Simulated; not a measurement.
An unnamed-code run. Input:

Unnamed-code input:
```yaml
crystal:
  lattice:
    - [3.0441220559, 0.0, 0.0]
    - [-1.5220610279, 2.6362870326, 0.0]
    - [0.0, 0.0, 13.64534]
  atoms:
    - { symbol: Sn, position: [0.3333333333, 0.6666666667, 0.75], spin: 0.0 }
    - { symbol: Sn, position: [0.6666666667, 0.3333333333, 0.25], spin: 0.0 }
    - { symbol: Mo, position: [0.3333333333, 0.6666666667, 0.086], spin: 2.0 }
    - { symbol: Mo, position: [0.6666666667, 0.3333333333, 0.586], spin: 2.0 }
    - { symbol: Mo, position: [0.6666666667, 0.3333333333, 0.914], spin: 2.0 }
    - { symbol: Mo, position: [0.3333333333, 0.6666666667, 0.414], spin: 2.0 }
    - { symbol: N, position: [0.0, 0.0, 0.0], spin: 0.0 }
    - { symbol: N, position: [0.0, 0.0, 0.5], spin: 0.0 }
kpoints:
  mp_grid: { grid: [9, 9, 2] }
hamiltonian:
  xc: r2scan
  pseudopotentials: { paw: { folder: ./paw }, kind: paw }
magnetization: { spin_polarized: true }
scf:
  occupations: { method: gaussian, width: 0.05 }
relax:
  f_tol: 0.02
  max_steps: 150
  cell: {}
output: { eigenvalues: true, populations: true }
```

Output (shortened):

```
Relaxation: its limit of steps is 150 (relax.max_steps)
Pseudopotentials: kind: paw
Pseudopotential: Sn, paw, valence charge 14
Pseudopotential: Mo, paw, valence charge 14
Pseudopotential: N, paw, valence charge 5
Functional definition: r2SCAN
Crystal: 8 atoms, lattice volume = 109.506 Å³
Basis set: ecut = 500 eV, 2821 PW (Γ), exchange–correlation on 96×96×400 points (64 copies of the dense FFT grid, shifted against one another)
Bands: 62, of which v1, the nominal top of the filled ones, is band 47 counted from 1 (46 counted from 0)
Symmetry: 24 space group operations
Space group: P63/mmc (ITA 194), of the structure as read, at distance tolerance 4.8e-5 Å
k-points: 24 of 162
PAW frozen core: Sn, regenerated for the run's functional
PAW frozen core: Mo, regenerated for the run's functional
PAW frozen core: N, regenerated for the run's functional
Initial density: superposition of atomic densities (chi_scale 0.1, normalization cell, long waves kept (reshape's long-wave potential 0.41 eV rms))
Starting moments: Σ|m| = 8 μB on 4 of 8 sites
Initial wavefunctions: pseudopotential atomic-orbital guess
Eigensolver: davidson
Functional: x = r2scan, c = r2scan; τ floored in thin density (d = 2e-4 eV/Å³)
Mixer restart at iter 1: flushing history
all-band conjugate gradients solve this SCF's bands
spin=Collinear: Kerker preconditioning applied to the charge; magnetization (m = ρ↑ − ρ↓) channel mixes plain (no charge-response kernel on spin).
WARN: the starting moments were not kept: the SCF closed with an absolute magnetisation of 6.1e-1 μB, where they sum to 8 μB in size (4 sites) …
SCF 1 converged in 24 iterations: F = -32716.765401 eV  dr2 = 1.17e-10
relax step   1: F+E_penalty+E_count = -32716.76540056 eV  Δ(F+E_penalty+E_count) = +0.000e0 eV  max|allowed force component| = 3.168e-1 eV/Å  Δτ_max = 0.0000 Å  P = +11.091 GPa  Ω = 109.506 Å³  (24 SCF iters, dr2 threshold 1.00e-7 eV, accepted)
density extrapolation: transplant  |δρ|_rms = 9.304e-2 e/Å³  SAD shift = 1.357e-1 e/Å³
Crystal: 8 atoms, lattice volume = 124.105 Å³
Basis set: ecut = 500 eV, 3117 PW (Γ), exchange–correlation on 96×96×400 points (64 copies of the dense FFT grid, shifted against one another)
Initial density: handed on by an earlier stage of this run
Starting moments: Σ|m| = 8 μB on 4 of 8 sites; this step starts from the density that it was given
[...]
SCF 7 converged in 25 iterations: F = -32717.675297 eV  dr2 = 1.46e-10
relax step   7: F+E_penalty+E_count = -32717.67529738 eV  Δ(F+E_penalty+E_count) = -1.507e-4 eV  max|allowed force component| = 1.046e-2 eV/Å  Δτ_max = 0.0021 Å  P = -0.002 GPa  Ω = 118.494 Å³  energy of the carried Pulay correction = -2.372e-3 eV  (25 SCF …
density extrapolation: transplant  |δρ|_rms = 9.456e-2 e/Å³  SAD shift = 1.823e-3 e/Å³
Crystal: 8 atoms, lattice volume = 118.553 Å³
spin=Collinear: Kerker preconditioning applied to the charge; magnetization (m = ρ↑ − ρ↓) channel mixes plain (no charge-response kernel on spin).
Mixer restart at iter 4: flushing history
the starting moments were not kept: the SCF closed with an absolute magnetisation of 3.3e-1 μB, where they sum to 8 μB in size (4 sites) …
SCF 8 converged in 16 iterations: F = -32717.675369 eV  dr2 = 4.12e-10
relax step   8: F+E_penalty+E_count = -32717.67536912 eV  Δ(F+E_penalty+E_count) = -7.174e-5 eV  max|allowed force component| = 1.449e-3 eV/Å  Δτ_max = 0.0018 Å  P = +0.029 GPa  Ω = 118.553 Å³  energy of the carried Pulay correction = -2.387e-3 eV  (16 SCF …
density extrapolation: transplant  |δρ|_rms = 9.554e-2 e/Å³  SAD shift = 6.378e-3 e/Å³
Crystal: 8 atoms, lattice volume = 118.798 Å³
spin=Collinear: Kerker preconditioning applied to the charge; magnetization (m = ρ↑ − ρ↓) channel mixes plain (no charge-response kernel on spin).
the starting moments were not kept: the SCF closed with an absolute magnetisation of 4.9e-1 μB, where they sum to 8 μB in size (4 sites) …
SCF 9 converged in 17 iterations: F = -32717.674868 eV  dr2 = 1.97e-10
relax step   9: F+E_penalty+E_count = -32717.67486769 eV  Δ(F+E_penalty+E_count) = +5.014e-4 eV  max|allowed force component| = 6.707e-2 eV/Å  Δτ_max = 0.0061 Å  P = +0.040 GPa  Ω = 118.798 Å³  energy of the carried Pulay correction = -2.449e-3 eV  (17 SCF …
density extrapolation: transplant  |δρ|_rms = 9.667e-2 e/Å³  SAD shift = 5.753e-3 e/Å³
Crystal: 8 atoms, lattice volume = 118.599 Å³
spin=Collinear: Kerker preconditioning applied to the charge; magnetization (m = ρ↑ − ρ↓) channel mixes plain (no charge-response kernel on spin).
the starting moments were not kept: the SCF closed with an absolute magnetisation of 3.8e-1 μB, where they sum to 8 μB in size (4 sites) …
SCF 10 converged in 21 iterations: F = -32717.675414 eV  dr2 = 4.07e-12
relax step  10: F+E_penalty+E_count = -32717.67541400 eV  Δ(F+E_penalty+E_count) = -4.488e-5 eV  max|allowed force component| = 9.325e-3 eV/Å  Δτ_max = 0.0005 Å  P = -0.011 GPa  Ω = 118.599 Å³  energy of the carried Pulay correction = -2.399e-3 eV  (21 SCF iters, accepted)
Crystal: 8 atoms, lattice volume = 118.599 Å³
Basis set: ecut = 500 eV, 2981 PW (Γ), exchange–correlation on 96×96×384 points (64 copies of the dense FFT grid, shifted against one another)
Initial wavefunctions: pseudopotential atomic-orbital guess (no wavefunctions were taken with the density)
spin=Collinear: Kerker preconditioning applied to the charge; magnetization (m = ρ↑ − ρ↓) channel mixes plain (no charge-response kernel on spin).
the starting moments were not kept: the SCF closed with an absolute magnetisation of 3.8e-1 μB, where they sum to 8 μB in size (4 sites) …
SCF 11 converged in 15 iterations: F = -32717.678342 eV  dr2 = 2.78e-11
relax step  11: F+E_penalty+E_count = -32717.67834237 eV  Δ(F+E_penalty+E_count) = -2.928e-3 eV  max|allowed force component| = 9.346e-3 eV/Å  Δτ_max = 0.0000 Å  P = -0.001 GPa  Ω = 118.599 Å³  stress off target by 3.20e-2 GPa  SCF on the basis re-selected at …
the relaxation's final electronic state is not compared with the one that a single-point calculation of its input finds at the relaxed geometry …
SCF converged after 15 iterations
Stability not checked (another_mixer)
Magnetization: -0.3714 μB (46.8143 up, 47.1857 down)
Absolute magnetization: 0.3873 μB (∫|ρ↑−ρ↓|, with the PAW one-centre terms)
Spin contamination: 0.0007 ħ² per cell (⟨S²⟩ above its minimum at these occupations)
Per-site moments (μB) at R_I (Å): [(-0.0032767114752427543, 1.209043478895939), (-0.003276711475242981, 1.20904347889594), (-0.057537893229048426, 0.8743662380869548), (-0.057537893229048585, 0.8743662380869548), (-0.0575378932290487, 0.8743662380869553), …
Free energy (F): -32717.678342 eV
Harris-Foulkes:  -32717.678342 eV  (|F-HF|=7.28e-12)
Internal energy: -32717.667712 eV  (E = F + TS)
E sigma→0 (E₀):  -32717.673027 eV
Entropy (-TS):   -0.010630 eV (-1.329 meV/atom)
Fermi energy:    18.072762 eV
--- Per-component energies (eV) ---
  E_band       = -384.349712
  E_kinetic    = 2286.626593
  E_local      = -5718.192605  (includes V_loc(G=0)·N_el)
  E_nonlocal   = 959.402457
  E_hartree    = 2339.503090
  E_xc         = -1030.974915
  E_vxc        = -1317.383277  (∫ρ·V_xc dr)
  E_paw        = -21966.062056  (= ΣΔE_a)
  E_vpaw       = -1359.442742  (= ΣTr[D̂ρ^β])
  E_aug_tail   = 0.000294  (compensation charges beyond the density's cutoff)
  E_vtau       = 85.633208  (kinetic-family band-sum trace: ∫τ·v_τ [+ j·A + Jᵃ·Aᵃ] dr)
  E_ewald      = -9588.497279
  E_core_change = 0.526709  (= ΣΔE_core)
  E_smearing   = -0.010630  (= −TS)
  E_closure    = 0.000000  (closes the sum)
  Σ components = -32717.678342   (vs F -32717.678342, Δ=0.00e0)
--- Forces (eV/Å), atoms counted from 1 ---
  atom   1  Sn     0.00000000     0.00000000     0.00000000
  atom   2  Sn     0.00000000     0.00000000     0.00000000
  atom   3  Mo     0.00000000     0.00000000    -0.00934623
  atom   4  Mo     0.00000000     0.00000000    -0.00934623
  atom   5  Mo     0.00000000     0.00000000     0.00934623
  atom   6  Mo     0.00000000     0.00000000     0.00934623
  atom   7  N      0.00000000     0.00000000     0.00000000
  atom   8  N      0.00000000     0.00000000     0.00000000
  max |Σ_I F_I| component: 3.70e-17 eV/Å
--- Stress (GPa, compression-positive) ---
        0.015253       0.000000       0.000000
        0.000000       0.015253       0.000000
        0.000000       0.000000      -0.032048
  P = ⅓ Tr σ = -0.0005 GPa (-0.005 kbar)
  The stress holds the Pulay correction. Without it, at fixed plane waves, as pw.x and ABINIT print it: P = -0.0375 GPa
  The stress includes an estimate of the error left by incomplete SCF convergence (largest component 0.0001 GPa).
--- Band table (eV; the first three rows and the last of 48) ---
  k-point 0 ↑: bands = ["-45.4457", "-45.4456", "-45.2339", "-45.2337", "-19.1816", "-19.1765", "-18.7540", "-18.7540", "-18.7539", "-18.7539", "-18.5213", "-18.5213", "-18.5213", "-18.5213", "-18.3405", "-18.3345", "-4.4123", "-4.4123", "-4.4121", "-4.4121", …
  k-point 1 ↑: bands = ["-45.4456", "-45.4456", "-45.2338", "-45.2338", "-19.1791", "-19.1791", "-18.7539", "-18.7539", "-18.7539", "-18.7539", "-18.5213", "-18.5213", "-18.5213", "-18.5213", "-18.3375", "-18.3375", "-4.4122", "-4.4122", "-4.4122", "-4.4122", …
  k-point 2 ↑: bands = ["-45.4363", "-45.4362", "-45.2358", "-45.2356", "-19.1793", "-19.1751", "-18.8178", "-18.8171", "-18.7775", "-18.7774", "-18.5377", "-18.5370", "-18.5162", "-18.5161", "-18.3316", "-18.3267", "-4.4174", "-4.4174", "-4.3880", "-4.3879", …
  k-point 23 ↓: bands = ["-45.3767", "-45.3767", "-45.3767", "-45.3767", "-19.2739", "-19.2739", "-19.2034", "-19.2034", "-19.2032", "-19.2032", "-18.7184", "-18.7184", "-18.4950", "-18.4950", "-18.4945", "-18.4945", "-4.3228", "-4.3228", "-4.3137", …
  band table: 62 of 62 bands, residual norms ≤ 1.0e-3 eV
--- Relaxed structure (10 steps of the walk, 9 accepted, 1 SCFs on fresh bases) ---
  F+E_penalty+E_count = -32717.67834237 eV   max|allowed force component| = 9.346e-3 eV/Å   (the final SCF, on the basis selected at the relaxed cell)
to start a new deck from the relaxed geometry:
  cell:  # Å, volume = 118.5993 Å³
    - [3.2592321164046942, -3.090743391691487e-11, 0.0]
    - [-1.6296160581755805, 2.822577809652039, 0.0]
    - [0.0, 0.0, 12.892013919672126]
  atoms:
    - { symbol: Sn, position: [0.33333333333333337, 0.6666666666666669, 0.7500000000000001] }
    - { symbol: Sn, position: [0.6666666666666666, 0.33333333333333337, 0.25000000000000006] }
    - { symbol: Mo, position: [0.33333333333333337, 0.6666666666666669, 0.07568927094168953] }
    - { symbol: Mo, position: [0.6666666666666666, 0.33333333333333337, 0.5756892709416895] }
    - { symbol: Mo, position: [0.6666666666666666, 0.33333333333333337, 0.9243107290583104] }
    - { symbol: Mo, position: [0.33333333333333337, 0.6666666666666669, 0.4243107290583105] }
    - { symbol: N, position: [0.0, 0.0, -2.502859469481405e-19] }
    - { symbol: N, position: [0.0, 0.0, 0.5000000000000001] }
--- Löwdin populations: 8 sites ---
  site symbol       q [e]    m [muB]
     0     Sn     14.0419    -0.0040
     1     Sn     14.0419    -0.0040
     2     Mo     13.6291    -0.0928
     3     Mo     13.6291    -0.0928
     4     Mo     13.6291    -0.0928
     5     Mo     13.6291    -0.0928
     6      N      5.5399     0.0044
     7      N      5.5399     0.0044
  spilling = 0.003402 (of n_electrons = 94.000000)
```

Cost: around 28 core-minutes (rough) on shared cores.

Space group P6_3/mmc. The start of the workflow was typed in or built on a structure type; neither database checked (COD, Materials Project) lists it. Its standing as an ambient phase is unchecked. Symmetry was held in the r²SCAN relaxation; its stability against distortions is not shown here. The run began with 2 μB on each Mo and ended weakly ferromagnetic, with about 0.09 μB on each Mo (0.37 μB per cell); no other magnetic state was compared, so this one is not shown to be the lowest. Spin–orbit coupling is left out wherever it is not named.

Potentials: the earlier of the program's two PAW sets. The files were generated under PBE; for other functionals the program regenerates the frozen cores, and for LDA and PBEsol the local potential too.

The unnamed code is a plane-wave DFT program.
